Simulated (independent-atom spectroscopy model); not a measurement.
**Angle-resolved photoemission from 2.4 nm CuO on SiO₂**

Model calculation of the angle-resolved photoelectron peak ratio of a uniform film on a substrate, with effective attenuation lengths from TPP-2M inelastic mean free paths (nominal band gaps) corrected for elastic scattering by the single-scattering albedo, Dirac-Hartree-Slater cross sections, magic-angle geometry in the dipole approximation. Angles are from the surface normal. Film CuO (6.28 g/cm³) on SiO₂ (2.2 g/cm³), photon energy 1486.7 eV, peaks Cu 2p3/2 (film) and Si 2s (substrate).

Attenuation lengths: 0.934 nm for the film peak in the film, 1.96 nm for the substrate peak in the film and 3.46 nm in the substrate.

The ratio is R = R∞·[1 − exp(−d/(L_f cos θ))]/exp(−d/(L_s cos θ)), with L_f and L_s the first two lengths and R∞ = 10.14 the ratio of the bulk signals, which holds the third.

| emission angle (°) | film/substrate ratio |
| --- | --- |
| 0 | 31.9 |
| 10 | 32.6 |
| 20 | 34.9 |
| 30 | 39.6 |
| 40 | 48.4 |
| 45 | 55.8 |
| 50 | 66.9 |
| 55 | 84.8 |
